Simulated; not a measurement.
## Calculated with an electronic-structure code: KLuS$_{2}$, vacancy hop by nudged elastic band

Launch command:

```bash
dft run input.yaml --threads 4 --pin off --max-ram 8192MiB --backend cpu --events-out ev --progress --plain --runs-dir out
```

Input:

```yaml
crystal:
  lattice:
    - [7.94978725, 0.0, 0.0]
    - [-3.97489363, 6.88471772, 0.0]
    - [-1.98744681, 1.14745295, 7.338127]
  atoms:
    - { symbol: Lu, position: [0.24546832, 0.24791537, 0.49632587] }
    - { symbol: K, position: [-0.00033016, -0.00217949, 0.00172238] }
    - { symbol: S, position: [0.38152297, 0.11389623, 0.30274604] }
    - { symbol: Lu, position: [0.25446144, 0.75426582, 0.50408083] }
    - { symbol: K, position: [-0.00033304, 0.50150782, -0.00275155] }
    - { symbol: S, position: [0.11741179, 0.88402445, 0.703296] }
    - { symbol: S, position: [0.37886862, 0.61317923, 0.29641969] }
    - { symbol: Lu, position: [0.74794589, 0.24760965, 0.49780591] }
    - { symbol: K, position: [0.49836256, 3.78e-05, -0.00206525] }
    - { symbol: S, position: [0.61720484, 0.38177297, 0.70545599] }
    - { symbol: S, position: [0.88820514, 0.11752444, 0.3029553] }
    - { symbol: Lu, position: [0.74753986, 0.74810552, 0.49736039] }
    - { symbol: K, position: [0.50197897, 0.49735383, 0.00069754] }
    - { symbol: S, position: [0.61647735, 0.87913148, 0.70445688] }
    - { symbol: S, position: [0.87996167, 0.6147389, 0.29599842] }
kpoints:
  mp_grid: { grid: [2, 2, 2] }
magnetization:
  spin_polarized: false
scf:
  occupations: { method: cold, width: 0.15 }
hamiltonian:
  pseudopotentials: { kind: paw }
  xc: pbe
basis:
  ecutwfc: 420
neb:
  images: 3
  relax_end_points: true
  climbing: true
  f_tol: 0.1
  max_iterations: 40
  order_check: false
  final_atoms:
    - { symbol: Lu, position: [0.24546832, 0.24791537, 0.49632587] }
    - { symbol: K, position: [-0.00033016, -0.00217949, 0.00172238] }
    - { symbol: S, position: [0.38152297, 0.11389623, 0.30274604] }
    - { symbol: Lu, position: [0.25446144, 0.75426582, 0.50408083] }
    - { symbol: K, position: [-0.00033304, 0.50150782, -0.00275155] }
    - { symbol: S, position: [0.1207496, 1.38402754, 0.7020108] }
    - { symbol: S, position: [0.37886862, 0.61317923, 0.29641969] }
    - { symbol: Lu, position: [0.74794589, 0.24760965, 0.49780591] }
    - { symbol: K, position: [0.49836256, 3.78e-05, -0.00206525] }
    - { symbol: S, position: [0.61720484, 0.38177297, 0.70545599] }
    - { symbol: S, position: [0.88820514, 0.11752444, 0.3029553] }
    - { symbol: Lu, position: [0.74753986, 0.74810552, 0.49736039] }
    - { symbol: K, position: [0.50197897, 0.49735383, 0.00069754] }
    - { symbol: S, position: [0.61647735, 0.87913148, 0.70445688] }
    - { symbol: S, position: [0.87996167, 0.6147389, 0.29599842] }
```

Origin of the cell: a database entry, scaled a little.

The cell is 2×2×1 cells of KLuS2 with one S taken out; atom 6 (S) hops into the empty site, 3.96 Å away before the end points are relaxed. All atoms were shaken by about 0.02 Å first.

Output (shortened):

```
Warning: neb: disabling space-group detection — the band's intermediate images generally break the endpoint symmetry, so no spatial operation reduces the k-mesh or symmetrises the density, ex […]
Pseudopotentials: kind: paw
Pseudopotential: Lu, paw, valence charge 25, recommended cutoff 420 eV (normal), Lu.paw
Pseudopotential: K, paw, valence charge 9, recommended cutoff 420 eV (normal), K.paw
Pseudopotential: S, paw, valence charge 6, recommended cutoff 420 eV (normal), S.paw
Functional definition: PBE
  exchange = pbe_x(kappa = kappa, mu = beta*pi^2/3)
  correlation = pbe_c(beta = beta)
parallel-image band execution: 3 concurrent image workers
NEB image 0
Crystal: 15 atoms, lattice volume = 401.631 Å³
Basis set: ecut = 420 eV, 7835 PW (Γ), exchange–correlation on 108×108×108 points (8 copies of the dense FFT grid, shifted against one another)
[… 9 lines left out …]
Initial density: superposition of atomic densities (neutral atoms: chi_scale 0, normalization atom), corrected by the library's trained network
Functional: x = pbe(κ = 0.804, μ = 0.219515), c = pbe(β = 0.066725)
SCF iter   1: F=—  HF=-71419.460089 eV  Δρ=2.20e-3  dr2=7.78e-2
SCF iter   2: F=—  HF=-71420.210320 eV  S|Δr|=    1.24e0  Δρ=1.19e-3  dr2=1.79e-2  defer=11
SCF iter   3: F=—  HF=-71420.208041 eV  S|Δr|=    0.00e0  Δρ=6.90e-4  dr2=7.35e-3  defer=11
[… 5 lines left out …]
SCF iter   9: F=—  HF=-71420.206520 eV  S|Δr|=    0.00e0  Δρ=1.56e-5  dr2=1.61e-6  defer=13
SCF iter  10: F=—  HF=-71420.206521 eV  S|Δr|=    0.00e0  Δρ=5.40e-6  dr2=1.89e-7  defer=13
SCF iter  11: F=-71420.206521 eV  HF=-71420.206521 eV  S|Δr|=    0.00e0  Δρ=2.42e-6  dr2=2.47e-8
NEB iter   1: max|band force component| = 1.577e1 eV/Å  barrier→ = 7.1658 eV  barrier← = 7.1658 eV  Δτ_max = 0.2000 Å  (59 SCF iters)
NEB iter   2: max|band force component| = 4.232e0 eV/Å  barrier→ = 3.4719 eV  barrier← = 3.4719 eV  Δτ_max = 0.2000 Å  (36 SCF iters)
NEB iter   3: max|band force component| = 2.110e0 eV/Å  barrier→ = 2.6448 eV  barrier← = 2.6448 eV  Δτ_max = 0.2000 Å  (34 SCF iters)
NEB iter   4: max|band force component| = 7.664e-1 eV/Å  barrier→ = 2.2878 eV  barrier← = 2.2878 eV  Δτ_max = 0.1086 Å  (32 SCF iters)
NEB iter   5: max|band force component| = 5.473e-1 eV/Å  barrier→ = 2.1834 eV  barrier← = 2.1834 eV  Δτ_max = 0.0971 Å  (30 SCF iters)
NEB iter   6: max|band force component| = 2.131e-1 eV/Å  barrier→ = 2.1415 eV  barrier← = 2.1415 eV  CI = image 2  Δτ_max = 0.0834 Å  (28 SCF iters)
NEB iter   7: max|band force component| = 6.910e-2 eV/Å  barrier→ = 2.1268 eV  barrier← = 2.1268 eV  CI = image 2  Δτ_max = 0.1027 Å  (26 SCF iters)
NEB iter   8: max|band force component| = 1.196e-1 eV/Å  barrier→ = 2.1152 eV  barrier← = 2.1152 eV  CI = image 2  Δτ_max = 0.0516 Å  (10 SCF iters)
NEB iter   9: max|band force component| = 9.639e-2 eV/Å  barrier→ = 2.1106 eV  barrier← = 2.1106 eV  CI = image 2  Δτ_max = 0.0759 Å  (26 SCF iters)
NEB iter  10: max|band force component| = 1.599e-1 eV/Å  barrier→ = 2.1074 eV  barrier← = 2.1074 eV  CI = image 2  Δτ_max = 0.1027 Å  (10 SCF iters)
NEB iter  11: max|band force component| = 3.270e-2 eV/Å  barrier→ = 2.1066 eV  barrier← = 2.1066 eV  CI = image 2  Δτ_max = 0.0000 Å  (25 SCF iters)
--- NEB band (5 images, 11 band iterations, 316 SCF iterations, 77 more in tests of the images' electronic states and relaxations of end points) ---
  forward barrier  = 2.106587 eV
  backward barrier = 2.106586 eV
  lagrangian_above_aufbau_ev (what the smearing adds, to first order; not taken off the barriers): saddle image +0.001656 eV, end points +0.018401 and +0.018401 eV
  climbing image's point = of an order that was not read
  energies are F+E_penalty+E_count in eV, relative to image 0
  image     s (Å)  Δ vs image 0  max|band force component| (eV/Å)
      0    0.0000      0.000000                                 —
      1    1.2569      0.988494                          3.270e-2
  *   2    2.5147      2.106587                          2.160e-2
      3    3.7167      1.023718                          3.004e-2
      4    4.9185      0.000001                                 —
```

The converged band:

```tsv
image	path over all atoms (Å)	ΔF (eV)	S x	y	z (Å)
0	0.00	0.000	-3.98	6.87	5.14
1	1.26	0.988	-4.51	7.56	5.31
2	2.51	2.107	-5.21	8.51	5.34
3	3.72	1.024	-5.67	9.50	5.31
4	4.92	0.000	-5.96	10.32	5.13
```

Relaxed start, forces in eV/Å:

```xyz
15
Lattice="7.950 0.000 0.000 -3.975 6.885 0.000 -1.987 1.147 7.338" Properties=species:S:1:pos:R:3:forces:R:3 pbc="T T T" image=0
Lu    0.004    2.285    3.666    0.003   -0.001    0.000
K    -0.004    0.014   -0.024    0.000    0.000    0.000
S     1.985    1.141    2.247   -0.002    0.001    0.001
Lu   -1.990    5.734    3.658    0.000    0.002    0.002
K    -1.966    3.422   -0.020    0.000    0.000   -0.001
S    -3.977    6.874    5.136    0.002    0.001   -0.001
S    -0.009    4.575    2.233   -0.001   -0.001    0.000
Lu    3.970    2.287    3.659   -0.002   -0.002    0.001
K     3.977   -0.010   -0.003    0.000    0.000    0.000
S     1.989    3.437    5.136    0.000   -0.002   -0.001
S     5.963    1.150    2.233    0.000    0.001    0.000
Lu    1.988    5.729    3.678    0.000    0.000    0.000
K     1.967    3.427   -0.024    0.000    0.000    0.000
S     0.001    6.876    5.132   -0.001    0.001   -0.001
S     3.982    4.578    2.220    0.001    0.000    0.001
```

Highest image (2), forces in eV/Å:

```xyz
15
Lattice="7.950 0.000 0.000 -3.975 6.885 0.000 -1.987 1.147 7.338" Properties=species:S:1:pos:R:3:forces:R:3 pbc="T T T" image=2
Lu    0.204    2.446    3.465   -0.022   -0.009   -0.011
K    -0.527   -0.489    0.326    0.000   -0.005   -0.008
S     2.180    1.239    2.203    0.003    0.004   -0.002
Lu   -1.749    5.841    3.383   -0.009    0.002    0.005
K    -2.049    3.474    0.060   -0.001   -0.002   -0.001
S    -5.212    8.505    5.340   -0.006   -0.007   -0.006
S     0.231    4.739    2.086    0.012    0.000   -0.001
Lu    4.231    2.270    3.847   -0.010    0.004   -0.003
K     3.710    0.023   -0.252   -0.005   -0.001   -0.003
S     2.101    3.547    5.130    0.012    0.006    0.000
S     6.004    1.248    2.143    0.007    0.011    0.016
Lu    2.126    5.982    3.824    0.001   -0.012    0.004
K     1.687    3.075   -0.306    0.007    0.007    0.006
S    -0.134    6.760    5.166    0.013    0.006    0.007
S     4.098    4.578    2.507   -0.002   -0.004   -0.003
```

Relaxed end, forces in eV/Å:

```xyz
15
Lattice="7.950 0.000 0.000 -3.975 6.885 0.000 -1.987 1.147 7.338" Properties=species:S:1:pos:R:3:forces:R:3 pbc="T T T" image=4
Lu    0.000    2.291    3.658    0.000    0.000   -0.001
K     0.022   -0.020   -0.021    0.001    0.000   -0.001
S     1.981    1.133    2.232   -0.001    0.000    0.002
Lu   -1.981    5.727    3.665   -0.001    0.000   -0.001
K    -1.989    3.456   -0.024    0.000    0.001    0.000
S    -5.962   10.317    5.135    0.000    0.000    0.000
S    -0.001    4.583    2.246   -0.001    0.000   -0.002
Lu    3.978    2.286    3.677    0.001   -0.001   -0.001
K     3.956   -0.015   -0.024   -0.001    0.000    0.000
S     1.990    3.434    5.131    0.000    0.000    0.000
S     5.971    1.135    2.220    0.001    0.000    0.002
Lu    1.984    5.729    3.658    0.001   -0.001   -0.001
K     1.992    3.433   -0.004    0.000    0.000    0.001
S     0.003    6.879    5.135    0.000    0.000    0.000
S     3.978    4.592    2.232    0.000    0.002    0.002
```

Barrier of this path: 2.11 eV forwards, 2.11 eV backwards, after 11 band iterations.

Caveats: no spin-orbit coupling, though heavy elements are present; the k mesh is coarse if the cell is a metal; a small cell with a neutral vacancy and no spin, whose shape can make like sites unlike; the cell is held at a rescaled volume, and strain moves barriers; the hop was drawn among near neighbours and need not be the easiest path; few images and a loose tolerance, and neither the top nor the ends were tested for their order.

Time: 4.9 min on 4 threads of AMD EPYC 7R43 64-Core Processor (Zen 3) (shared host), peak memory 2 GiB, from the program's own first density.
